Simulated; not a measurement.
InSe: field gradients at two levels of theory

Cell: a computed structure from the Materials Project (it need not be an observed phase), ions relaxed with PBE at fixed cell.

Space group P6_3/mmc (No. 194); a = 4.0417, c = 17.4284 Å, γ = 120.00°.

```
site  Wyckoff  site symmetry       x       y       z
  In       4f            3m.  0.3333  0.6667  0.3306
  Se       4f            3m.  0.3333  0.6667  0.5953
```

One atom of each set is listed.

First run. Level of theory: DFT, PBE, plane waves and PAW, scalar-relativistic, 420 eV cutoff, Γ-centred 9×9×2 k-points, Fermi–Dirac smearing 0.05 eV.

| site | V_zz (10²¹ V/m²) | η |
| --- | --- | --- |
| In | -10.76 | 0.00 |
| Se | -6.64 | 0.00 |

Second run. The same atoms and settings, except that the functional is r2SCAN and the cutoff is 500 eV.

(1) What does the second run give?

Answers

(1) 

```csv
site,V_zz,η,change of V_zz
In,-11.70,0.00,-0.94
Se,-6.40,0.00,+0.24
```

The largest change of V_zz is on In, from -10.76 to -11.70. In per cent, |V_zz| changes by +9 on In, -4 on Se (all sites that start above 0.5).

Without spin–orbit coupling (the program notes it for In) the gradients can shift by some per cent, and by up to a factor of two, as the program warns.

Cost: of two timed runs behind this (inputs of 8 atoms), the shorter took 58 s of wall time and the longer 59 s, on one thread of Arm Neoverse V2. Launch command: `dft run input.yaml --threads 1 --pin off --max-ram 3072MiB --backend cpu --events-out ev --progress --plain --runs-dir out`. The hosts were shared, and the program was a development build.
